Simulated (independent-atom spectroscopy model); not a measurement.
## Cs₃GeF₇: ion backscattering

Material: Cs₃GeF₇, density 4.615 g/cm³ (from a DFT-relaxed cell). Calculated for a thin film: kinematic factor at the mean atomic weight, Rutherford cross section in the laboratory frame with L'Ecuyer screening, area = atoms × cross section. Energy loss, isotope splitting and nuclear resonances are left out, resolution is ideal, and atoms about as light as the ion give no peak.

Conditions: 1.5 MeV ⁴He ions, scattering angle 170°.

```csv
energy (keV),assignment,relative intensity,kinematic factor,cross section (b/sr)
642,F,5.8,0.4278,0.173
1205,Ge,11.3,0.8033,2.36
1331,Cs,100.0,0.8873,6.96
```

Task: How do the shares of the listed intensity compare with the atomic fractions?

Result: Cs: 85.4 % of the intensity, 27.3 % of the atoms; Ge: 9.7 % of the intensity, 9.1 % of the atoms; F: 4.9 % of the intensity, 63.6 % of the atoms. The Rutherford cross section grows roughly as Z².
